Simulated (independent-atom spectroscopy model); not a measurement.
**X-ray reflectivity of BN / MgO**

Model calculation of the specular X-ray reflectivity by Parratt recursion with Névot-Croce roughness and Henke factors; no beam divergence or background; θ is the grazing angle of incidence, not 2θ. Photon energy 6930.3 eV; layers from the top.

| layer | density (g/cm³) | thickness (nm) | roughness of its top (nm) |
| --- | --- | --- | --- |
| BN | 1.94 | 2.04 | 0.15 |
| MgO | 3.58 | substrate | 0.68 |

```
θ (°)  log₁₀ R
  0.1     0.00
 0.15     0.00
  0.2    -0.01
 0.25    -0.01
  0.3    -0.03
 0.35    -0.79
  0.4    -1.28
 0.45    -1.64
  0.5    -1.93
 0.55    -2.18
  0.6    -2.42
 0.65    -2.64
  0.7    -2.85
 0.75    -3.06
  0.8    -3.26
 0.85    -3.47
  0.9    -3.67
 0.95    -3.88
    1    -4.09
 1.05    -4.29
  1.1    -4.49
 1.15    -4.66
  1.2    -4.80
 1.25    -4.88
  1.3    -4.91
 1.35    -4.91
  1.4    -4.89
 1.45    -4.87
  1.5    -4.85
 1.55    -4.83
  1.6    -4.82
 1.65    -4.82
  1.7    -4.82
 1.75    -4.83
  1.8    -4.84
 1.85    -4.86
  1.9    -4.88
 1.95    -4.90
    2    -4.93
 2.05    -4.96
```

The reflectivity stays below one half from 0.35° on. Away from its ends the grid shows 1 minimum deeper than 0.02 in log₁₀ R, and log₁₀ R is -5.0 at 2.05°.
